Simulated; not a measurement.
Sn:
```
Sn
1.0
    3.11645     0.00000     0.00000
   -1.55822     2.69892     0.00000
    0.00000     0.00000    26.00000
Sn
1
Cartesian
  0.00000   0.00000  13.00000
```
Free-standing layer in the xy plane with vacuum along z and no interaction between images.

In-plane strain on the r²SCAN+D4-relaxed layer, atoms relaxed; r²SCAN+D4 (plane waves, PAW). Strained cells keep their symmetry and size, so buckling under compression is not allowed; words on stability below refer to the unstrained layer.

```
strain x / y (%)  ΔE (meV/atom)  tension xx (N/m)  tension yy (N/m)  work function (eV)
----------------  -------------  ----------------  ----------------  ------------------
-4 / -4                    59.1             -3.22             -3.22                4.36
-2 / -2                    13.8             -1.36             -1.36                4.39
-1 / 0                      0.9             -0.31             -0.34                4.40
0 / 0                       0.0              0.00              0.00                4.40
1 / 0                       [?]               [?]               [?]                 [?]
2 / 2                      12.4              1.10              1.10                4.38
4 / 4                       [?]               [?]               [?]                 [?]
```

Task: Complete the blanks.

Result: 
- 1 / 0, ΔE (meV/atom): 0.9
- 1 / 0, tension xx (N/m): 0.34
- 1 / 0, tension yy (N/m): 0.25
- 1 / 0, work function (eV): 4.39
- 4 / 4, ΔE (meV/atom): 45.4
- 4 / 4, tension xx (N/m): 1.92
- 4 / 4, tension yy (N/m): 1.92
- 4 / 4, work function (eV): 4.37

Space group P6/mmm (flat triangular-type). The layer was typed in or built on a layer type; whether it exists free-standing was not checked. It is flat by the symmetry kept. The cell was relaxed with r²SCAN+D4 under the symmetry of its start; whether a distortion lowers the energy is not shown. The pairwise dispersion correction was not fitted to metals. Scalar-relativistic: spin–orbit coupling is off unless named, which matters more the heavier the elements.

Potentials: the later of the program's two PAW sets.
